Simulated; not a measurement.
Q: Each is relaxed and computed with plane-wave PAW r²SCAN. Which is the only metal?
A. SiC2N4, Pn-3m (Si on 2a, C on 4c, N on 8e)
B. CeFeSi, P4/nmm (Ce on 2c, Fe on 2a, Si on 2c)
C. BaMg2FeH8, P-3m1 (Pearson symbol hP12)
D. Cu2SiSe3, Cc (Pearson symbol mS24)

A: B, CeFeSi, P4/nmm (Ce on 2c, Fe on 2a, Si on 2c). CeFeSi: metal; Cu2SiSe3: gap 0.68 eV (direct); SiC2N4: gap 4.82 eV; BaMg2FeH8: gap 1.92 eV (indirect). The 4f shell is in the valence, and the state reached may lie above the lowest one. Spin orders computed, not proven ground states: CeFeSi, P4/nmm (Ce on 2c, Fe on 2a, Si on 2c) ferrimagnetic. Standing as an ambient phase not checked: CeFeSi, P4/nmm (Ce on 2c, Fe on 2a, Si on 2c); Cu2SiSe3, Cc (Pearson symbol mS24); SiC2N4, Pn-3m (Si on 2a, C on 4c, N on 8e); BaMg2FeH8, P-3m1 (Pearson symbol hP12). Perhaps ordered models of mixed-site phases: Cu2SiSe3, Cc (Pearson symbol mS24). All cells were relaxed under the symmetry of their starts (and spin orders); stability against distortions was not tested throughout. Rows with no word on spin ran without spin polarisation. No Hubbard U is applied. Scalar-relativistic: spin–orbit coupling is off unless named, which matters more the heavier the elements.

Potentials: the later of the program's two PAW sets.
